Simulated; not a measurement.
CdGeO3:
Space group R-3, hexagonal axes (No. 148); a = b = 5.1860 Å, c = 15.2189 Å, α = β = 90.00°, γ = 120.00°

```json
[
 {"atom": "Cd", "site": "6c", "symmetry": "3.", "x": "0.0000", "y": "0.0000", "z": "0.3679"},
 {"atom": "Ge", "site": "6c", "symmetry": "3.", "x": "0.0000", "y": "0.0000", "z": "0.1596"},
 {"atom": "O", "site": "18f", "symmetry": "1", "x": "0.3440", "y": "0.0600", "z": "0.0955"}
]
```
(The calculation used a cell of 10 atoms; values per cell refer to that cell.)

Relaxed with PBE.

Question: Which orbitals make up the states near the band edges in PBE in a plane-wave PAW code?

Answer: Top 1 eV of the valence band: O 2p 93 %. Bottom 1 eV of the conduction band: Cd 5s 40 %, O 2s 24 %, O 2p 17 %, Ge 4s 16 %. Projections are on Löwdin-orthogonalised atomic valence shells; empty p or d shells of many metals are not among them.

Question: Tabulate the density of states.

Answer: States/eV per cell of 10 atoms, in 0.25 eV bins, energy from the valence-band maximum.

```tsv
E (eV)	total	O 2p	Cd 4d	Cd 5s
-7.85	1.86	0.92	0.18	0.00
-7.60	3.44	1.62	0.56	0.01
-7.35	1.29	0.50	0.44	0.00
-7.10	3.79	1.35	1.60	0.04
-6.85	3.28	1.18	1.38	0.13
-6.60	7.79	1.65	5.63	0.09
-6.35	17.01	2.54	13.78	0.10
-6.10	17.52	1.72	15.36	0.06
-5.85	24.85	1.53	22.79	0.07
-5.60	5.73	0.55	4.81	0.03
-5.35	2.90	0.65	1.72	0.09
-5.10	3.98	1.14	1.90	0.09
-4.85	0.77	0.31	0.27	0.03
-4.60	4.78	2.85	0.86	0.27
-4.35	4.47	2.69	0.78	0.27
-4.10	5.73	3.54	0.99	0.27
-3.85	4.98	3.27	0.71	0.13
-3.60	5.82	3.96	0.68	0.18
-3.35	6.43	4.37	0.74	0.23
-3.10	4.90	3.51	0.40	0.17
-2.85	6.05	4.59	0.34	0.25
-2.60	3.70	2.85	0.15	0.19
-2.35	3.41	2.67	0.14	0.20
-2.10	4.79	3.90	0.19	0.26
-1.85	5.15	4.32	0.19	0.23
-1.60	4.04	3.53	0.14	0.10
-1.35	7.86	7.12	0.22	0.09
-1.10	9.38	8.67	0.25	0.09
-0.85	10.68	9.89	0.34	0.08
-0.60	11.53	10.78	0.40	0.05
-0.35	12.47	11.47	0.66	0.04
-0.10	11.58	10.65	0.70	0.02
0.15	0.00	0.00	0.00	0.00
0.40	0.00	0.00	0.00	0.00
0.65	0.00	0.00	0.00	0.00
0.90	0.00	0.00	0.00	0.00
1.15	0.00	0.00	0.00	0.00
1.40	0.00	0.00	0.00	0.00
1.65	0.03	0.00	0.00	0.01
1.90	0.07	0.01	0.00	0.03
2.15	0.10	0.02	0.00	0.04
2.40	0.14	0.03	0.00	0.06
2.65	0.19	0.05	0.00	0.07
2.90	0.25	0.06	0.00	0.09
3.15	0.32	0.09	0.00	0.11
3.40	0.39	0.11	0.00	0.14
3.65	0.49	0.14	0.00	0.17
3.90	0.60	0.17	0.00	0.21
4.15	0.75	0.22	0.00	0.27
4.40	0.91	0.26	0.00	0.34
4.65	1.32	0.38	0.00	0.51
4.90	1.94	0.53	0.00	0.82
5.15	1.42	0.38	0.00	0.59
5.40	3.31	0.90	0.01	1.16
5.65	5.47	1.79	0.01	1.21
5.90	3.60	1.20	0.01	0.88
6.15	5.76	1.95	0.01	1.31
```

The first step of the workflow began from a Materials Project structure, measured or hypothetical; the Crystallography Open Database copy checked does not list it. COD files the formula under space group No. 15, so this cell is another polymorph or a model. Whether it is the stable phase at ambient conditions was not checked. The cell was relaxed with PBE under the symmetry of its start; its stability against distortions is not shown here. Scalar-relativistic: spin–orbit coupling is off unless named, which matters more the heavier the elements.

Potentials: the later of the program's two PAW sets.
